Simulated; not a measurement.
**Data sheet: OsC (DFT)**

OsC:
```cif
data_C4Os4
_chemical_formula_sum 'Os4 C4'
_space_group_name_H-M_alt 'F-43m'
_space_group_IT_number 216
_space_group_name_Hall 'F -4 2 3'
_cell_length_a 4.56593
_cell_length_b 4.56593
_cell_length_c 4.56593
_cell_angle_alpha 90.000
_cell_angle_beta 90.000
_cell_angle_gamma 90.000
loop_
_atom_site_label
_atom_site_type_symbol
_atom_site_symmetry_multiplicity
_atom_site_Wyckoff_symbol
_atom_site_fract_x
_atom_site_fract_y
_atom_site_fract_z
_atom_site_occupancy
Os1 Os 4 a 0.00000 0.00000 0.00000 1
C1 C 4 d 0.75000 0.75000 0.75000 1
```
(The calculation used a cell of 2 atoms; values per cell refer to that cell.)

Space group F-43m (No. 216), zinc blende; conventional cell a = 4.566 Å, b = 4.566 Å, c = 4.566 Å, α = 90.00°, β = 90.00°, γ = 90.00°.

Method: PBEsol (plane waves, PAW). The cell and atoms are relaxed at this level. Other levels are named where they apply.

**Cell and energy**

| Item | Value |
|---|---|
| Volume per atom | 11.90 Å³ |
| Density | 14.11 g/cm³ |
| Formation energy from the elements (no fitted shifts) | 0.74 eV/atom |

**Electronic structure**

| Item | Value |
|---|---|
| Band gap | 0.08 eV (indirect) |
| Valence-band maximum | at X |
| Conduction-band minimum | on the L–W line, 20 % of the way from L (24 equivalent valleys) |
| Smallest direct gap on the standard path | 0.53 eV |
| Hole effective mass | 0.54, 0.54, 1.9 mₑ (principal values) |
| HSE06 gap on the PBEsol cell | 0.66 eV |
| Gap with spin–orbit coupling | none (metallic) |

**Mechanics**

| Quantity | Result |
|---|---|
| Bulk modulus (Birch–Murnaghan fit) | 310 GPa |
| Pressure derivative B′ | 4.3 |
| Elastic constants (relaxed ions, GPa) | C11 = 343, C12 = 294, C44 = -30.1 |
| Mechanical stability | unstable (C has a negative eigenvalue) |

**Phonons**

| Property | Value |
|---|---|
| Highest zone-centre frequency (without LO–TO term) | 561 cm⁻¹ |
| Zone-centre stability | no imaginary mode at Γ |
| Dynamical stability on the path | stable (no imaginary branch) |
| Zero-point energy | 67.1 meV/atom |
| Vibrational entropy at 300 K | 24.8 J/(K·mol of atoms) |

The start of the workflow was typed in or built on a structure type; neither database checked (COD, Materials Project) lists it. Its standing as an ambient phase is unchecked. The cell was relaxed with PBEsol under the symmetry of its start. No spin polarisation was allowed. Its formation energy is positive at this level, so the cell may be metastable or incomplete. The references are the lowest solids computed at this level, not always the standard phases. Spin–orbit coupling is left out wherever it is not named.

Potentials: the earlier of the program's two PAW sets. The files were generated under PBE; for other functionals the program regenerates the frozen cores, and for LDA and PBEsol the local potential too.
